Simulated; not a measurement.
CdTe:
```
CdTe
1.0
    0.00000     3.06189     3.06189
    3.06189     0.00000     3.06189
    3.06189     3.06189     0.00000
Cd Te
1 1
Direct
  0.00000   0.00000   0.00000
  0.50000   0.50000   0.50000
```

Relaxed with PBE. Special points in fractions of this cell's reciprocal vectors: Γ (0.000, 0.000, 0.000); X (0.500, 0.000, 0.500); U (0.625, 0.250, 0.625); K (0.375, 0.375, 0.750); L (0.500, 0.500, 0.500); W (0.500, 0.250, 0.750).

Question: List the band energies nearest the Fermi level at these points for plane-wave PAW PBE.

Answer: In eV from the Fermi level; about four levels below and three above (degenerate sets whole), none deeper than 8.9 eV; points with the same levels are listed once.

| k | below | above |
|---|---|---|
| Γ | -8.19 -8.19 -8.19 -0.42 -0.42 -0.42 | 0.33 7.20 7.20 7.20 |
| X | -3.98 -1.99 -1.99 -1.22 | 4.34 9.14 9.14 |
| U | -7.64 -3.75 -3.50 -1.39 | 0.76 5.54 6.95 |
| L | -8.26 -8.11 -8.11 -5.05 | 0.00 0.00 2.77 |
| W | -7.58 -3.31 -3.11 -3.11 | 2.36 4.77 6.70 6.70 |

Space group Fm-3m (rock salt). This is a known high-pressure phase of the composition, computed here at zero pressure and temperature. Symmetry was held in the PBE relaxation; its stability against distortions is not shown here. Spin–orbit coupling is left out wherever it is not named.

Potentials: the earlier of the program's two PAW sets.
